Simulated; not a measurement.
CaO (zinc blende, space group No. 216) under volume change, the unnamed program at the PBEsol level (PAW), scaled uniformly.

```
V (Å³/atom)  E − E(relaxed) (meV/atom)     P (GPa)  gap on the k-mesh (eV)
-----------  -------------------------  ----------  ----------------------
15.807                      (withheld)  (withheld)              (withheld)
16.329                            17.7        5.74                    3.50
16.850                             4.2        2.65                    3.40
17.371                             0.0        0.00                    3.29
17.892                             3.8       -2.28                    3.19
18.413                      (withheld)  (withheld)              (withheld)
18.934                            31.0       -5.90                    3.00
```

Question: What belongs in the gaps?

Answer: 
- 15.807, E − E(relaxed) (meV/atom): 42.1
- 15.807, P (GPa): 9.35
- 15.807, gap on the k-mesh (eV): 3.61
- 18.413, E − E(relaxed) (meV/atom): 14.4
- 18.413, P (GPa): -4.23
- 18.413, gap on the k-mesh (eV): 3.09

Question: What does a third-order Birch–Murnaghan fit give for V₀, B₀ and B′?

Answer: V₀ = 17.37 Å³/atom, B₀ = 81.7 GPa, B′ = 4.1.

Question: How does the gap respond to pressure near equilibrium?

Answer: dE_g/d ln V ≈ -3.4 eV, so dE_g/dP = −(dE_g/d ln V)/B₀ ≈ 41 meV/GPa (for the gap sampled on this mesh).

Space group F-43m (zinc blende). The start of the workflow was typed in or built on a structure type; neither database checked (COD, Materials Project) lists it. It is not the phase usual at ambient conditions (space group No. 225). The PBEsol relaxation kept the symmetry of its start; phonons on a q-mesh show no instability.

Potentials: the later of the program's two PAW sets.
